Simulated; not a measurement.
Li2O2:
Space group P6₃/mmc (No. 194); a = b = 3.1228 Å, c = 7.5649 Å, α = β = 90.00°, γ = 120.00°

```
atom  site  symmetry       x       y       z
----  ----  --------  ------  ------  ------
Li      2a      -3m.  0.0000  0.0000  0.0000
Li      2c      -6m2  0.3333  0.6667  0.2500
O       4f       3m.  0.6667  0.3333  0.1493
```

Relaxed at zero pressure with DFT-PBEsol with PAW potentials.

Problem. The volume is raised by 9 % and shape and atoms relax at that volume. What pressure results, and how do the axes share the change?

Solution. -5.5 GPa; a 2.7 %, b 2.7 %, c 3.4 %; the energy rises by 13 meV/atom.

Problem. The gap sampled on the k-mesh is 2.20 eV before. And after?

Solution. 2.08 eV.

Problem. Give the new structure.

Solution. 
Space group P6₃/mmc (No. 194); a = b = 3.207 Å, c = 7.819 Å, α = β = 90.00°, γ = 120.00°

| atom | site | symmetry | x | y | z |
|---|---|---|---|---|---|
| Li | 2a | -3m. | 0.0000 | 0.0000 | 0.0000 |
| Li | 2c | -6m2 | 0.3333 | 0.6667 | 0.2500 |
| O | 4f | 3m. | 0.6667 | 0.3333 | 0.1522 |

The phase is kept; no other phase was compared at this pressure.

Space group P6_3/mmc. The first step of the workflow began from a Materials Project structure, measured or hypothetical; the Crystallography Open Database files this formula in space group No. 194, but the cells were not matched. Its standing as an ambient phase is unchecked. The cell was relaxed with PBEsol under the symmetry of its start; its stability against distortions is not shown here.

Potentials: the later of the program's two PAW sets.
